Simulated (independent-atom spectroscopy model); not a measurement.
Photoelectron survey of Tb₂Co₁₇

Material: Tb₂Co₁₇, density 9.026 g/cm³ (from a DFT-relaxed cell). Simulated without chemical shifts from Dirac-Slater cross sections, dipole angular factors and TPP-2M paths; analyser transmission is flat. The TPP-2M gap parameter is set to 0, which shortens the paths if the solid is an insulator. Listed are full shells bound by more than 14 eV, with kinetic energy above 150 eV and area above 1 % of the strongest (a doublet is listed only if both partners pass the cuts on binding and kinetic energy, and then whole if its stronger partner passes 1 %); Auger lines and the 2s levels of N, O and F are left out, and shallow levels are bands in real solids.

Conditions: photon energy 1486.7 eV, 45° between source and analyser.

| binding energy (eV) | assignment | relative intensity |
| --- | --- | --- |
| 58.9 | Co 3p3/2 | 17.2 |
| 59.9 | Co 3p1/2 | 8.9 |
| 101.0 | Co 3s | 10.1 |
| 150.5 | Tb 4d | 17.0 |
| 284.1 | Tb 4p3/2 | 5.6 |
| 322.4 | Tb 4p1/2 | 2.5 |
| 396.0 | Tb 4s | 1.9 |
| 778.1 | Co 2p3/2 | 100.0 |
| 793.2 | Co 2p1/2 | 51.1 |
| 925.1 | Co 2s | 31.3 |
| 1241.1 | Tb 3d5/2 | 27.2 |
| 1276.9 | Tb 3d3/2 | 17.7 |

Question: How do the shares of the listed intensity compare with the atomic fractions?

Answer: Co: 75.3 % of the intensity, 89.5 % of the atoms; Tb: 24.7 % of the intensity, 10.5 % of the atoms. Subshell cross sections and mean free paths differ from peak to peak.
